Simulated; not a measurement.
Input:

Input:
```yaml
crystal:
  lattice:
    - [-2.6588533302, 2.6588533302, 2.6588533302]
    - [2.6588533302, -2.6588533302, 2.6588533302]
    - [2.6588533302, 2.6588533302, -2.6588533302]
  atoms:
    - { symbol: K, position: [0.0, 0.0, 0.0] }
kpoints:
  mp_grid: { grid: [11, 11, 11] }
hamiltonian:
  xc: r2scan
  dispersion: d4
  pseudopotentials: { paw: { folder: ./paw }, kind: paw }
scf:
  occupations: { method: gaussian, width: 0.1 }
relax:
  f_tol: 0.01
  max_steps: 60
  cell: { stress_tol: 0.004 }
output: { eigenvalues: true }
```

Output (shortened):

```
Pseudopotential: K, paw, valence charge 9
Functional definition: r2SCAN
Crystal: 1 atoms, lattice volume = 75.187 Å³
Basis set: ecut = 500 eV, 1961 PW (Γ), exchange–correlation on 144×144×144 points (64 copies of the dense FFT grid, shifted against one another)
Bands: 9, of which v1, the nominal top of the filled ones, is band 5 counted from 1 (4 counted from 0)
Symmetry: 48 space group operations
Space group: Im-3m (ITA 229), of the structure as read, at distance tolerance 4.2e-5 Å
k-points: 56 of 1331
iter 1 solved again at ethr=2.99e-4 eV; its pass at ethr=3.10e-3 eV (dr2=2.69e-2 eV) is discarded
SCF iter   1: F=—  HF=-1542.498655 eV  |F-HF|=—  |Δ(HF+E_count)|=         —  Δρ=4.49e-3  dr2=2.62e-2  dr2_τ=5.81e-4  ethr=2.99e-4  ⟨swp⟩=1.0  Hψ=4688  notcnv=0
preconditioner: auto → Kerker (q_TF=auto, 1.915 Å⁻¹)
SCF iter   2: F=—  HF=-1542.501536 eV  |F-HF|=—  |Δ(HF+E_count)|=   2.88e-3  Δρ=2.55e-3  dr2=1.22e-2  dr2_τ=1.10e-4  ethr=2.91e-4  ⟨swp⟩=2.6  Hψ=859  notcnv=0
SCF iter   3: F=—  HF=-1542.502533 eV  |F-HF|=—  |Δ(HF+E_count)|=   9.97e-4  Δρ=9.19e-4  dr2=1.37e-3  dr2_τ=4.93e-5  ethr=1.35e-4  ⟨swp⟩=2.3  Hψ=959  notcnv=0
SCF iter   4: F=—  HF=-1542.503195 eV  |F-HF|=—  |Δ(HF+E_count)|=   6.62e-4  Δρ=1.18e-4  dr2=1.05e-5  dr2_τ=1.04e-6  ethr=1.52e-5  ⟨swp⟩=2.0  Hψ=952  notcnv=0
SCF iter   5: F=—  HF=-1542.503199 eV  |F-HF|=—  |Δ(HF+E_count)|=   4.28e-6  Δρ=3.05e-5  dr2=4.79e-7  dr2_τ=1.06e-7  ethr=1.16e-7  ⟨swp⟩=2.0  Hψ=760  notcnv=0
SCF iter   6: F=-1542.503200 eV  HF=-1542.503200 eV  |F-HF|=3.72e-8  |Δ(HF+E_count)|=   6.67e-7  Δρ=5.66e-6  dr2=3.54e-8  dr2_τ=2.14e-9  ethr=1.11e-9  ⟨swp⟩=6.5  Hψ=3094  notcnv=0
SCF 1 converged in 6 iterations: F = -1542.503200 eV  dr2 = 3.54e-8
relax step   1: F+E_penalty+E_count = -1542.50320008 eV  Δ(F+E_penalty+E_count) = +0.000e0 eV  max|allowed force component| = 0.000e0 eV/Å  Δτ_max = 0.0000 Å  P = +0.014 GPa  Ω = 75.187 Å³  (6 SCF iters, dr2 threshold 1.00e-7 eV, accepted)
Crystal: 1 atoms, lattice volume = 75.220 Å³
iter 1 solved again at ethr=1.33e-9 eV; its pass at ethr=3.10e-3 eV (dr2=1.20e-7 eV) is discarded
SCF iter   1: F=—  HF=-1542.503200 eV  |F-HF|=—  |Δ(HF+E_count)|=         —  Δρ=8.12e-6  dr2=7.77e-8  dr2_τ=8.51e-7  ethr=1.33e-9  ⟨swp⟩=2.1  Hψ=4139  notcnv=0
preconditioner: auto → Kerker (q_TF=auto, 1.915 Å⁻¹)
SCF iter   2: F=—  HF=-1542.503202 eV  |F-HF|=—  |Δ(HF+E_count)|=   2.51e-6  Δρ=3.82e-6  dr2=1.41e-8  dr2_τ=1.71e-9  ethr=8.63e-10  ⟨swp⟩=2.0  Hψ=761  notcnv=0
SCF iter   3: F=—  HF=-1542.503202 eV  |F-HF|=—  |Δ(HF+E_count)|=   2.95e-8  Δρ=2.17e-6  dr2=4.84e-9  dr2_τ=2.11e-10  ethr=1.56e-10  ⟨swp⟩=2.5  Hψ=761  notcnv=0
SCF iter   4: F=-1542.503202 eV  HF=-1542.503202 eV  |F-HF|=1.14e-10  |Δ(HF+E_count)|=   1.17e-8  Δρ=3.18e-7  dr2=4.88e-11  dr2_τ=7.67e-12  ethr=5.70e-12  ⟨swp⟩=3.1  Hψ=1865  notcnv=0
SCF 2 converged in 4 iterations: F = -1542.503202 eV  dr2 = 4.88e-11
relax step   2: F+E_penalty+E_count = -1542.50320212 eV  Δ(F+E_penalty+E_count) = -2.038e-6 eV  max|allowed force component| = 0.000e0 eV/Å  Δτ_max = 0.0000 Å  P = +0.013 GPa  Ω = 75.220 Å³  energy of the carried Pulay correction = -7.099e-7 eV  (4 SCF iters, …
Crystal: 1 atoms, lattice volume = 75.468 Å³
iter 1 solved again at ethr=3.38e-8 eV; its pass at ethr=3.10e-3 eV (dr2=3.04e-6 eV) is discarded
SCF iter   1: F=—  HF=-1542.503054 eV  |F-HF|=—  |Δ(HF+E_count)|=         —  Δρ=3.59e-5  dr2=1.36e-6  dr2_τ=4.99e-5  ethr=3.38e-8  ⟨swp⟩=2.0  Hψ=4164  notcnv=0
preconditioner: auto → Kerker (q_TF=auto, 1.914 Å⁻¹)
SCF iter   2: F=—  HF=-1542.503207 eV  |F-HF|=—  |Δ(HF+E_count)|=   1.53e-4  Δρ=1.06e-5  dr2=6.30e-8  dr2_τ=7.04e-8  ethr=1.51e-8  ⟨swp⟩=2.3  Hψ=780  notcnv=0
SCF iter   3: F=—  HF=-1542.503207 eV  |F-HF|=—  |Δ(HF+E_count)|=   2.41e-7  Δρ=6.92e-6  dr2=2.83e-8  dr2_τ=3.07e-9  ethr=7.00e-10  ⟨swp⟩=2.1  Hψ=761  notcnv=0
SCF iter   4: F=—  HF=-1542.503207 eV  |F-HF|=—  |Δ(HF+E_count)|=   1.82e-8  Δρ=1.51e-6  dr2=2.67e-9  dr2_τ=1.25e-10  ethr=3.14e-10  ⟨swp⟩=2.0  Hψ=706  notcnv=0
SCF iter   5: F=—  HF=-1542.503207 eV  |F-HF|=—  |Δ(HF+E_count)|=   2.79e-9  Δρ=1.27e-6  dr2=1.16e-9  dr2_τ=2.18e-10  ethr=4.44e-12  ⟨swp⟩=4.6  Hψ=1775  notcnv=0
SCF iter   6: F=-1542.503207 eV  HF=-1542.503207 eV  |F-HF|=6.46e-11  |Δ(HF+E_count)|=   1.47e-9  Δρ=6.20e-7  dr2=3.59e-10  dr2_τ=3.19e-11  ethr=4.44e-12  ⟨swp⟩=2.6  Hψ=1746  notcnv=0
SCF 3 converged in 6 iterations: F = -1542.503207 eV  dr2 = 3.59e-10
relax step   3: F+E_penalty+E_count = -1542.50320724 eV  Δ(F+E_penalty+E_count) = -5.122e-6 eV  max|allowed force component| = 0.000e0 eV/Å  Δτ_max = 0.0000 Å  P = +0.001 GPa  Ω = 75.468 Å³  energy of the carried Pulay correction = -6.093e-6 eV  (6 SCF iters, …
Crystal: 1 atoms, lattice volume = 75.468 Å³
iter 1 solved again at ethr=1.08e-7 eV; its pass at ethr=3.10e-3 eV (dr2=9.76e-6 eV) is discarded
SCF iter   1: F=—  HF=-1542.503213 eV  |F-HF|=—  |Δ(HF+E_count)|=         —  Δρ=2.70e-6  dr2=7.78e-10  dr2_τ=2.08e-9  ethr=1.08e-7  ⟨swp⟩=3.2  Hψ=5423  notcnv=0
preconditioner: auto → Kerker (q_TF=auto, 1.914 Å⁻¹)
SCF iter   2: F=—  HF=-1542.503213 eV  |F-HF|=—  |Δ(HF+E_count)|=   9.95e-8  Δρ=1.38e-6  dr2=2.91e-10  dr2_τ=1.13e-10  ethr=8.64e-12  ⟨swp⟩=2.6  Hψ=835  notcnv=0
SCF iter   3: F=—  HF=-1542.503213 eV  |F-HF|=—  |Δ(HF+E_count)|=  2.11e-10  Δρ=1.74e-7  dr2=1.67e-11  dr2_τ=1.49e-11  ethr=3.24e-12  ⟨swp⟩=2.0  Hψ=757  notcnv=0
SCF iter   4: F=—  HF=-1542.503213 eV  |F-HF|=—  |Δ(HF+E_count)|=  5.68e-12  Δρ=6.66e-8  dr2=4.80e-12  dr2_τ=1.92e-13  ethr=1.85e-13 (applied; sched 1.00e-12)  ⟨swp⟩=2.0  Hψ=637  notcnv=0
SCF iter   5: F=—  HF=-1542.503213 eV  |F-HF|=—  |Δ(HF+E_count)|=  9.09e-13  Δρ=2.00e-8  dr2=3.76e-13  dr2_τ=1.23e-13  ethr=5.33e-14 (applied; sched 1.00e-12)  ⟨swp⟩=2.5  Hψ=757  notcnv=0
SCF iter   6: F=-1542.503213 eV  HF=-1542.503213 eV  |F-HF|=9.09e-13  |Δ(HF+E_count)|=  4.55e-13  Δρ=4.12e-9  dr2=1.10e-14  dr2_τ=3.06e-15  ethr=1.00e-12  ⟨swp⟩=4.0  Hψ=1444  notcnv=0
SCF 4 converged in 6 iterations: F = -1542.503213 eV  dr2 = 1.10e-14
relax step   4: F+E_penalty+E_count = -1542.50321312 eV  Δ(F+E_penalty+E_count) = -5.886e-6 eV  max|allowed force component| = 0.000e0 eV/Å  Δτ_max = 0.0000 Å  P = +0.001 GPa  Ω = 75.468 Å³  stress off target by 1.02e-3 GPa  SCF on the basis re-selected at …
basis re-selected at this cell: Δ(F+E_penalty+E_count) = -5.886e-6 eV, ΔP = +0.000 GPa vs the last step
SCF converged after 6 iterations
Stability not checked: this state was not tested for a lower state beside it, because too few of the mixer's solves of this state at the end of the SCF gave a …
Free energy (F): -1542.503213 eV
Harris-Foulkes:  -1542.503213 eV  (|F-HF|=9.09e-13)
Internal energy: -1542.500385 eV  (E = F + TS)
E sigma→0 (E₀):  -1542.501799 eV
Entropy (-TS):   -0.002828 eV (-2.828 meV/atom)
Fermi energy:    1.732362 eV
--- Per-component energies (eV) ---
  E_band       = -150.481911
  E_kinetic    = 252.790880
  E_local      = -760.315877  (includes V_loc(G=0)·N_el)
  E_nonlocal   = 12.903060
  E_hartree    = 271.557295
  E_xc         = -132.493828
  E_vxc        = -184.567857  (∫ρ·V_xc dr)
  E_paw        = -788.110644  (= ΣΔE_a)
  E_vpaw       = -25.627920  (= ΣTr[D̂ρ^β])
  E_aug_tail   = -0.000003  (compensation charges beyond the density's cutoff)
  E_vtau       = 11.221218  (kinetic-family band-sum trace: ∫τ·v_τ [+ j·A + Jᵃ·Aᵃ] dr)
  E_ewald      = -398.614703
  E_disp       = -0.020380  (pairwise vdW)
  E_core_change = -0.196185  (= ΣΔE_core)
  E_smearing   = -0.002828  (= −TS)
  E_closure    = 0.000000  (closes the sum)
  Σ components = -1542.503213   (vs F -1542.503213, Δ=0.00e0)
  [band-id]    e_kinetic+e_local+e_nonlocal+2·e_hartree+e_vxc+e_vpaw+e_augmentation_tail+e_vtau = -150.481909   (vs E_band -150.481911, Δ=2.24e-6)
--- Forces (eV/Å), atoms counted from 1 ---
  atom   1  K      0.00000000     0.00000000     0.00000000
  max |Σ_I F_I| component: 0.0 eV/Å
--- Stress (GPa, compression-positive) ---
        0.001018       0.000000       0.000000
        0.000000       0.001018       0.000000
        0.000000       0.000000       0.001018
  P = ⅓ Tr σ = 0.0010 GPa (0.010 kbar)
--- Band table (eV; the first three rows and the last of 56) ---
  k-point 0: bands = ["-31.8919", "-14.5645", "-14.5645", "-14.5645", "-0.5606", "6.4342", "6.4342", "6.4342", "7.3695"]
  k-point 1: bands = ["-31.8916", "-14.5697", "-14.5662", "-14.5644", "-0.4532", "6.2486", "6.2847", "6.5169", "7.1770"]
  k-point 2: bands = ["-31.8908", "-14.5836", "-14.5707", "-14.5644", "-0.1362", "5.5673", "5.9526", "6.7622", "7.1190"]
  k-point 55: bands = ["-31.8852", "-14.6104", "-14.6095", "-14.6095", "3.3546", "3.5497", "5.3983", "5.3983", "5.4321"]
--- Relaxed structure (3 steps of the walk, 3 accepted, 1 SCFs on fresh bases) ---
  F+E_penalty+E_count = -1542.50321312 eV   max|allowed force component| = 0.000e0 eV/Å   (the final SCF, on the basis selected at the relaxed cell)
  cell:  # Å, volume = 75.4676 Å³
    - [-2.662155560582558, 2.662155560582558, 2.662155560582558]
    - [2.662155560582558, -2.662155560582558, 2.662155560582558]
    - [2.662155560582558, 2.662155560582558, -2.662155560582558]
  atoms:
    - { symbol: K, position: [0.0, 0.0, 0.0] }
```

Cost: around 20 core-seconds (rough) on shared cores.

The r²SCAN+D4 relaxation kept the symmetry of its start. The pairwise dispersion correction was not fitted to metals.

Potentials: the earlier of the program's two PAW sets. The files were generated under PBE; for other functionals the program regenerates the frozen cores, and for LDA and PBEsol the local potential too.

The program is a plane-wave DFT code.
